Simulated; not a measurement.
## Profile along the Zn–N line in ZnSnN2 (space group Pna2_1)

ZnSnN$_{2}$ (space group Pna2_1)

```
ZnSnN2
1.0
    5.90561     0.00000     0.00000
    0.00000     6.80455     0.00000
    0.00000     0.00000     5.53722
Zn Sn N
4 4 8
Direct
  0.58297   0.87498   0.99893
  0.41703   0.12502   0.49893
  0.91703   0.37498   0.49893
  0.08297   0.62502   0.99893
  0.58738   0.37502   0.99933
  0.41262   0.62498   0.49933
  0.91262   0.87502   0.49933
  0.08738   0.12498   0.99933
  0.58249   0.37401   0.37828
  0.41751   0.62599   0.87828
  0.91751   0.87401   0.87828
  0.08249   0.12599   0.37828
  0.58027   0.87608   0.37345
  0.41973   0.12392   0.87345
  0.91973   0.37608   0.87345
  0.08027   0.62392   0.37345
```

Fields along a shortest Zn–N line of a (010) plane (2.07 Å), from Zn to N, interpolated on the slice's grid (step about 0.2 Å). Method: PBE (plane waves to 420 eV, PAW, scalar-relativistic). k mesh 5×4×5. Near the nuclei the fields are pseudised (PAW); where an atom keeps semicore shells as valence, they peak there. This structure of ZnSnN2 comes from the Materials Project and wasn't matched to a measured cell, so whether it has been observed is unchecked. ZnSnN2 was relaxed with its symmetry unable to fall.

| distance from Zn (Å) | valence electron density (e/Å³) | electron localisation function | density of the highest valence band (e/Å³) | density of the lowest conduction band (e/Å³) |
|---|---|---|---|---|
| 0.00 | 44.87 | x | 0.000 | 0.000 |
| 0.10 | 40.88 | x | 0.000 | 0.000 |
| 0.21 | 28.73 | x | 0.000 | 0.000 |
| 0.31 | 16.24 | x | 0.001 | 0.000 |
| 0.41 | 7.88 | 0.01 | 0.001 | 0.001 |
| 0.52 | 3.58 | 0.03 | 0.001 | 0.001 |
| 0.62 | 1.71 | 0.07 | 0.000 | 0.002 |
| 0.72 | 0.98 | 0.11 | 0.000 | 0.002 |
| 0.83 | 0.68 | 0.16 | 0.001 | 0.003 |
| 0.93 | 0.56 | 0.21 | 0.003 | 0.003 |
| 1.03 | 0.54 | 0.32 | 0.006 | 0.004 |
| 1.14 | 0.62 | 0.53 | 0.010 | 0.006 |
| 1.24 | 0.80 | 0.75 | 0.016 | 0.009 |
| 1.35 | 1.11 | 0.86 | 0.025 | 0.013 |
| 1.45 | 1.58 | 0.86 | 0.036 | 0.020 |
| 1.55 | 2.22 | 0.83 | 0.046 | 0.028 |
| 1.66 | 2.96 | 0.73 | 0.052 | 0.034 |
| 1.76 | 3.51 | x | 0.046 | 0.038 |
| 1.86 | 3.68 | x | 0.030 | 0.041 |
| 1.97 | 3.65 | x | 0.012 | 0.051 |
| 2.07 | 3.54 | x | 0.003 | 0.073 |

x: too close to a nucleus for the ELF to mean much. Band densities are of whole bands, smooth part only.

Density on the Zn–N line (2.07 Å) at its density minimum, 1.0 Å from Zn: 0.54 e/Å³. ELF at that point: 0.3. ELF maximum between the atoms on the Zn–N line: 0.86, between 1.35 and 1.45 Å from Zn, on the N side.
